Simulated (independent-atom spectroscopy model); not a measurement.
## Ion backscattering of LiTbGe

Material: LiTbGe, density 6.46 g/cm³ (from a DFT-relaxed cell). Simulated ion backscattering from a thin film (Rutherford cross sections with L'Ecuyer screening, mean atomic weights, no energy loss or resonances); ideal resolution, and atoms about as light as the ion give no peak.

Conditions: 2 MeV ⁴He ions, scattering angle 120°.

```
energy (keV)  assignment  relative intensity  kinematic factor  cross section (b/sr)
         269          Li                0.13            0.1344                0.0128
        1695          Ge                24.4            0.8475                  2.34
        1854          Tb               100.0            0.9272                  9.60
```

Problem. How do the shares of the listed intensity compare with the atomic fractions?

Solution. Tb: 80.3 % of the intensity, 33.3 % of the atoms; Ge: 19.6 % of the intensity, 33.3 % of the atoms; Li: 0.1 % of the intensity, 33.3 % of the atoms. The Rutherford cross section grows roughly as Z².
